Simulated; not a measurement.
A starting guess for NbN:

```yaml
crystal:
  lattice:
    - [0.00000, 2.11551, 2.11551]
    - [2.11551, 0.00000, 2.11551]
    - [2.11551, 2.11551, 0.00000]
  atoms:
    - { symbol: N, position: [0.00000, 0.00000, 0.00000] }
    - { symbol: Nb, position: [0.50000, 0.50000, 0.50000] }
```

Problem. What pressure does plane-wave PAW PBE find here?

Solution. 54.1 GPa.

Problem. Cell and atoms are relaxed under the start's symmetry. What changes?

Solution. The volume grows by 14.1 % and the energy changes by -201 meV/atom; space group Fm-3m. Structure at the end of this first relaxation, on a coarse k-mesh:
```yaml
crystal:
  lattice:
    - [0.00000, 2.21062, 2.21062]
    - [2.21062, 0.00000, 2.21062]
    - [2.21062, 2.21062, 0.00000]
  atoms:
    - { symbol: N, position: [0.00000, 0.00000, 0.00000] }
    - { symbol: Nb, position: [0.50000, 0.50000, 0.50000] }
```

The PBE relaxation kept the symmetry of its start. The run is not spin-polarised.

Potentials: the later of the program's two PAW sets.
